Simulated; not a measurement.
Starting cell, RuP2 (space group Pnnm):

```
CELL_PARAMETERS angstrom
     10.15369     0.00000     0.00000
      0.00000     5.83876     0.00000
      0.00000     0.00000     2.85013
ATOMIC_POSITIONS crystal
  P  0.16864 0.87187 0.50000
  P  0.66864 0.87187 0.50000
  P  0.33136 0.12813 0.50000
  P  0.83136 0.12813 0.50000
  P  0.41864 0.62813 0.00000
  P  0.91864 0.62813 0.00000
  P  0.08136 0.37187 0.00000
  P  0.58136 0.37187 0.00000
  Ru 0.25000 0.50000 0.50000
  Ru 0.75000 0.50000 0.50000
  Ru 0.00000 0.00000 0.00000
  Ru 0.50000 0.00000 0.00000
```

The atoms are displaced by Q × the pattern below (from a DFPT mode at X = (0.5, 0.0, 0.0), largest move 1; Q in Å), at fixed cell. It is one choice among 2 degenerate patterns. (q is in reciprocal vectors of the primitive cell; the cell shown is doubled to hold the pattern.)

```json
[
 {"atom": "P1", "x": "0.000", "y": "0.480", "z": "0.000"},
 {"atom": "P2", "x": "0.000", "y": "-0.480", "z": "0.000"},
 {"atom": "P3", "x": "0.590", "y": "0.157", "z": "0.000"},
 {"atom": "P4", "x": "-0.590", "y": "-0.157", "z": "0.000"},
 {"atom": "P5", "x": "-0.781", "y": "0.624", "z": "0.000"},
 {"atom": "P6", "x": "0.781", "y": "-0.624", "z": "0.000"},
 {"atom": "P7", "x": "0.512", "y": "-0.772", "z": "0.000"},
 {"atom": "P8", "x": "-0.512", "y": "0.772", "z": "0.000"},
 {"atom": "Ru9", "x": "-0.008", "y": "-0.181", "z": "0.000"},
 {"atom": "Ru10", "x": "0.008", "y": "0.181", "z": "0.000"},
 {"atom": "Ru11", "x": "-0.018", "y": "0.398", "z": "0.000"},
 {"atom": "Ru12", "x": "0.018", "y": "-0.398", "z": "0.000"}
]
```

Method: LDA (plane waves to 420 eV, PAW, scalar-relativistic). k mesh 4×6×12 (Γ-centred), Fermi-Dirac smearing 0.05 eV. Energies are smeared free energies. RuP2 is run without spin polarisation. RuP2 was relaxed with its symmetry unable to fall. ΔE is measured from the undisplaced structure.

The scan covers Q from -0.100 to 0.100 Å in 13 points.

Problem. Which space group does the distorted structure have?

Solution. Pm (No. 6), lowered from Pnnm.

Problem. What is the energy change at Q = 0.100 Å?

Solution. 272.5 meV/cell.

Problem. What harmonic wavenumber does the curvature at Q = 0 give?

Solution. 279 cm⁻¹.

(A displaced cell: forces are minus the slopes of the energy, force constants its curvatures, and phonons follow from these.)
